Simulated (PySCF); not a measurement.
A molecule has these computed properties:

```
Quantity                                                                                            Value
---------------------------------------------------------------------------------------------  ----------
dipole moment (r2SCAN/def2-TZVPD, PySCF; gas phase, geometry r2SCAN-D4/def2-SVP)                   0.00 D
dipole moment (PBE/def2-TZVPD, PySCF; gas phase, geometry r2SCAN-D4/def2-SVP)                      0.00 D
mean static polarisability (M06-2X/def2-TZVPD, PySCF; gas phase, geometry r2SCAN-D4/def2-SVP)  84.8 bohr³
mean static polarisability (r2SCAN/def2-TZVPD, PySCF; gas phase, geometry r2SCAN-D4/def2-SVP)  89.5 bohr³
dipole moment (M06-2X/def2-TZVPD, PySCF; gas phase, geometry r2SCAN-D4/def2-SVP)                   0.00 D
mean static polarisability (PBE/def2-TZVPD, PySCF; gas phase, geometry r2SCAN-D4/def2-SVP)     93.8 bohr³
```

Q: To which candidate do these values belong?
A) Cl3Zr (SMILES [Cl][Zr]([Cl])[Cl], multiplicity 2)
B) Cl3Ga (SMILES [Cl][Ga]([Cl])[Cl])
C) F4Zr (SMILES [F][Zr]([F])([F])[F])
D) O2Zr (SMILES [O]=[Zr]=[O])

A: A, Cl3Zr (SMILES [Cl][Zr]([Cl])[Cl], multiplicity 2). The others differ: Cl3Ga (SMILES [Cl][Ga]([Cl])[Cl]) has mean static polarisability 69.9 bohr³ (r2SCAN/def2-TZVPD, PySCF; gas phase, geometry B3LYP-D3(BJ)/def2-SVP) and mean static polarisability 66.9 bohr³ (M06-2X/def2-TZVPD, PySCF; gas phase, geometry PBE0-D3(BJ)/def2-SVP); F4Zr (SMILES [F][Zr]([F])([F])[F]) has mean static polarisability 36.9 bohr³ (r2SCAN/def2-TZVPD, PySCF; gas phase, geometry B3LYP-D3(BJ)/def2-SVP) and mean static polarisability 38.9 bohr³ (PBE/def2-TZVPD, PySCF; gas phase, geometry B3LYP-D3(BJ)/def2-SVP); O2Zr (SMILES [O]=[Zr]=[O]) has dipole moment 7.36 D (PBE/def2-TZVPD, PySCF; gas phase, geometry B3LYP-D3(BJ)/def2-TZVP) and mean static polarisability 44.0 bohr³ (PBE/def2-TZVPD, PySCF; gas phase, geometry B3LYP-D3(BJ)/def2-TZVP).
